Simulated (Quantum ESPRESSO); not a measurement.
**NaMgF3 (changed cell): field gradients at the nuclei**

```xyz
5
Lattice="3.9311 0.0000 0.0000 0.0000 3.9311 0.0000 0.0000 0.0000 3.9903" Properties=species:S:1:pos:R:3 pbc="T T T"
Na     0.0000     0.0000     0.0000
Mg     1.9655     1.9655     1.9952
F      1.9655     1.9655     0.0000
F      0.0000     1.9655     1.9952
F      1.9655     0.0000     1.9952
```
The cell was made here from a computed Materials Project entry: strained by +1 % along the cube axis and by -0.5 % across it, atoms relaxed (PBE without dispersion, pw.x of a modified build of Quantum ESPRESSO, symmetry kept). The parent is NaMgF3 in Pm-3m; whether this form has been observed was not checked. Stability against distortions was not tested.

Principal values are ordered |Vxx| ≤ |Vyy| ≤ |Vzz|, η = (Vxx − Vyy)/Vzz, and C_Q = eQVzz/h is given by its size. Cores are frozen. Against all-electron runs on small test molecules, this scheme's |Vzz| missed by −6 to +4 % (−29 % in KF) on F. Mg had no test against all-electron runs.

Quadrupole moments taken as inputs (sizes, barn, from the tables of PySCF and pymatgen): ²³Na 0.104, ²⁵Mg 0.199.

Task: What do the calculations give at each independent site (field gradients by the PAW reconstruction of the field gradient on a scalar-relativistic PBE ground state (Quantum ESPRESSO, JTH datasets), 30 Ha, k-mesh 6×6×6 through Γ)?

Result: 
```
site             site symmetry  Vzz (a.u.)   η_Q        ∣C_Q∣ (MHz)
---------------  -------------  ----------  ----  -----------------
Na (atom 1)              4/mmm  under 0.02     –  under 0.49 (²³Na)
Mg (atom 2)              4/mmm       0.041  0.00        1.94 (²⁵Mg)
F1 (atom 3)              4/mmm       0.351  0.00                  –
F2 (atoms 4, 5)            mmm       0.347  0.08                  –
```
